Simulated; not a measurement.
MgSe (rock salt)

```yaml
crystal:
  lattice:
    - [0.00000, 2.73663, 2.73663]
    - [2.73663, 0.00000, 2.73663]
    - [2.73663, 2.73663, 0.00000]
  atoms:
    - { symbol: Se, position: [0.00000, 0.00000, 0.00000] }
    - { symbol: Mg, position: [0.50000, 0.50000, 0.50000] }
```

In each cell atom 2 (Mg, nearest neighbour Se at 2.737 Å; its periodic images, 3.9 Å or more away, move with it) moves by s·(1.000, 0.000, 0.000) (along Cartesian x), the rest being held.

Level of theory: r2SCAN (plane waves to 500 eV, PAW, scalar-relativistic). k mesh 8×8×8 (Γ-centred), Fermi-Dirac smearing 0.05 eV. E stands for the smeared free energy. MgSe was relaxed with its symmetry unable to fall. The PAW data are the program's earlier set. The zero of ΔE is the undisplaced structure.

```json
[
 {"s (Å)": "-0.550", "ΔE (meV/cell)": "688"},
 {"s (Å)": "-0.440", "ΔE (meV/cell)": "358"},
 {"s (Å)": "-0.330", "ΔE (meV/cell)": "167"},
 {"s (Å)": "-0.220", "ΔE (meV/cell)": "withheld"},
 {"s (Å)": "-0.110", "ΔE (meV/cell)": "14"},
 {"s (Å)": "0.000", "ΔE (meV/cell)": "0"},
 {"s (Å)": "0.110", "ΔE (meV/cell)": "14"},
 {"s (Å)": "0.220", "ΔE (meV/cell)": "withheld"},
 {"s (Å)": "0.330", "ΔE (meV/cell)": "167"},
 {"s (Å)": "0.440", "ΔE (meV/cell)": "358"},
 {"s (Å)": "0.550", "ΔE (meV/cell)": "688"}
]
```

**Question.** Fit an even polynomial form (powers 2, 4) to the given rows and predict ΔE at s = 0.220.

**Answer.** Least squares on the 9 given rows: ΔE = (1106)·s² + (3860)·s⁴, in meV/cell with s in Å; root-mean-square residual 0.5 meV/cell. At 0.220 the fit gives 63 meV/cell; the calculation gives 64 meV/cell, so the interpolation is off by -1 (-1.6 %). The quadratic term alone would give 54 meV/cell.

(A displaced cell: forces are minus the slopes of the energy, force constants its curvatures, and phonons follow from these.)
